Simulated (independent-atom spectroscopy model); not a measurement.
# X-ray reflectivity of WS₂ / Si

Model calculation of the specular X-ray reflectivity by Parratt recursion with Névot-Croce roughness and Henke factors; no beam divergence or background; θ is the grazing angle of incidence, not 2θ. Photon energy 6930.3 eV; layers from the top.

```
layer  density (g/cm³)  thickness (nm)  roughness of its top (nm)
  WS₂             6.51            4.22                       0.54
   Si             2.33       substrate                        0.6
```

| θ (°) | log₁₀ R |
| --- | --- |
| 0.1 | -0.02 |
| 0.15 | -0.04 |
| 0.2 | -0.05 |
| 0.25 | -0.10 |
| 0.3 | -0.47 |
| 0.35 | -0.68 |
| 0.4 | -0.85 |
| 0.45 | -1.01 |
| 0.5 | -1.16 |
| 0.55 | -1.30 |
| 0.6 | -1.45 |
| 0.65 | -1.60 |
| 0.7 | -1.75 |
| 0.75 | -1.91 |
| 0.8 | -2.07 |
| 0.85 | -2.24 |
| 0.9 | -2.42 |
| 0.95 | -2.62 |
| 1 | -2.83 |
| 1.05 | -3.05 |
| 1.1 | -3.30 |
| 1.15 | -3.57 |
| 1.2 | -3.84 |
| 1.25 | -4.07 |
| 1.3 | -4.18 |
| 1.35 | -4.17 |
| 1.4 | -4.10 |
| 1.45 | -4.04 |
| 1.5 | -3.99 |
| 1.55 | -3.96 |
| 1.6 | -3.96 |
| 1.65 | -3.97 |
| 1.7 | -4.00 |
| 1.75 | -4.05 |
| 1.8 | -4.11 |
| 1.85 | -4.18 |
| 1.9 | -4.27 |
| 1.95 | -4.37 |
| 2 | -4.48 |
| 2.05 | -4.61 |
| 2.1 | -4.75 |
| 2.15 | -4.90 |
| 2.2 | -5.07 |
| 2.25 | -5.25 |
| 2.3 | -5.45 |
| 2.35 | -5.65 |
| 2.4 | -5.83 |
| 2.45 | -5.96 |
| 2.5 | -6.03 |
| 2.55 | -6.04 |
| 2.6 | -6.02 |
| 2.65 | -6.00 |
| 2.7 | -5.98 |
| 2.75 | -5.98 |
| 2.8 | -5.99 |
| 2.85 | -6.01 |
| 2.9 | -6.06 |
| 2.95 | -6.11 |
| 3 | -6.18 |
| 3.05 | -6.26 |

The reflectivity stays below one half from 0.3° on. Away from its ends the grid shows 2 minima deeper than 0.02 in log₁₀ R, and log₁₀ R is -6.3 at 3.05°.
